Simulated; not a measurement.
Consider the following.

TiI3:
```cif
data_I12Ti4
_chemical_formula_sum 'Ti4 I12'
_space_group_name_H-M_alt 'Pmmn :1'
_space_group_IT_number 59
_space_group_name_Hall 'P 2 2ab -1ab'
_cell_length_a 6.44748
_cell_length_b 12.51913
_cell_length_c 7.24969
_cell_angle_alpha 90.000
_cell_angle_beta 90.000
_cell_angle_gamma 90.000
loop_
_space_group_symop_operation_xyz
  'x, y, z'
  '-x, -y, z'
  'x+1/2, -y+1/2, -z'
  '-x+1/2, y+1/2, -z'
  '-x+1/2, -y+1/2, -z'
  'x+1/2, y+1/2, -z'
  '-x, y, z'
  'x, -y, z'
loop_
_atom_site_label
_atom_site_type_symbol
_atom_site_symmetry_multiplicity
_atom_site_Wyckoff_symbol
_atom_site_fract_x
_atom_site_fract_y
_atom_site_fract_z
_atom_site_occupancy
Ti1 Ti 4 f 0.22052 0.00000 0.24562 1
I1 I 4 e 0.00000 0.16123 0.40670 1
I2 I 4 e 0.50000 0.15330 0.09339 1
I3 I 2 a 0.00000 0.00000 0.92445 1
I4 I 2 b 0.00000 0.50000 0.44812 1
```

This is the r²SCAN+D4-relaxed structure.

All from r²SCAN+D4 in a plane-wave PAW code, unless another level is named.

Predict the Bader charges.

Ti +1.51, I -0.54 to -0.46 e.

The workflow started from a Materials Project entry (that database holds measured and hypothetical structures alike); the Crystallography Open Database files this formula in space group No. 59, but the cells were not matched. Whether it is the stable phase at ambient conditions was not checked. The r²SCAN+D4 relaxation kept the symmetry of its start; whether a distortion lowers the energy is not shown. No spin polarisation was allowed. Spin–orbit coupling is left out wherever it is not named.

Potentials: the later of the program's two PAW sets.
